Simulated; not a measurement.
Task: Each is relaxed and computed with DFT-r²SCAN+D4 with PAW potentials. Which is the only metal?
A) SiNF, P3m1 (Si on 1a, N on 1c, F on 1a)
B) Si2Ni, P6/mmm (Ni on 1a, Si on 2d)
C) Si2MoN4, P6_3/mmc (Mo on 2c, N on 4f, Si on 4f, N on 4e)
D) Si3N4, P6_3/m (Pearson symbol hP42)

Result: B, Si2Ni, P6/mmm (Ni on 1a, Si on 2d). Si2Ni: metal; Si3N4: gap 3.57 eV (indirect); Si2MoN4: gap 1.84 eV (indirect); SiNF: gap 5.62 eV (indirect). Constructed cells (a structure type filled with these elements, in neither database checked): Si2Ni, P6/mmm (Ni on 1a, Si on 2d). Typed or built starts, not in the databases checked: Si2MoN4, P6_3/mmc (Mo on 2c, N on 4f, Si on 4f, N on 4e); SiNF, P3m1 (Si on 1a, N on 1c, F on 1a). Not the usual ambient phase: Si2Ni, P6/mmm (Ni on 1a, Si on 2d); Si3N4, P6_3/m (Pearson symbol hP42). Began spin-polarised and lost the moments: Si2MoN4, P6_3/mmc (Mo on 2c, N on 4f, Si on 4f, N on 4e). Spin-polarised with a small moment left (0.09 μB per cell): Si2Ni, P6/mmm (Ni on 1a, Si on 2d). All cells were relaxed under the symmetry of their starts (and spin orders); stability against distortions was not tested throughout. Scalar-relativistic: spin–orbit coupling is off unless named, which matters more the heavier the elements.

Potentials: the earlier of the program's two PAW sets.
